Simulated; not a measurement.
ZrO₂ (fluorite, space group No. 225) at seven volumes, DFT-LDA with PAW potentials, scaled uniformly. One row is withheld.

| V (Å³/atom) | P (GPa) | gap on the k-mesh (eV) |
|---|---|---|
| 9.629 | 31.13 | 3.59 |
| 9.946 | ? | ? |
| 10.264 | 8.80 | 3.43 |
| 10.581 | 0.00 | 3.35 |
| 10.899 | -7.54 | 3.27 |
| 11.216 | -13.98 | 3.19 |
| 11.534 | -19.49 | 3.12 |

Q: Fit the shown pressures and predict the withheld one.

A: P = (3/2)B₀(x^(7/2) − x^(5/2))[1 + (3/4)(B′ − 4)(x − 1)] with x = (V₀/V)^(2/3). Least squares on the six rows gives V₀ = 10.581 Å³/atom, B₀ = 271 GPa, B′ = 4.19. At V = 9.946, x = 1.0421 and P = 19.10 GPa. The run itself gave 19.09 GPa.

Q: Do the same for the gap.

A: A parabola in y = ln(V/V₀) gives E_g = 3.35 + (-2.6)y + (-1)y² eV; at y = -0.0619 that is 3.51 eV. The run gave 3.51 eV.

Space group Fm-3m (fluorite). This is a known high-temperature phase of the composition, computed here at zero temperature. The cell at zero pressure was relaxed with LDA under the symmetry of its start, and the others are scaled from it; its stability against distortions is not shown here. The run is not spin-polarised. Spin–orbit coupling is left out wherever it is not named.

Potentials: the later of the program's two PAW sets.
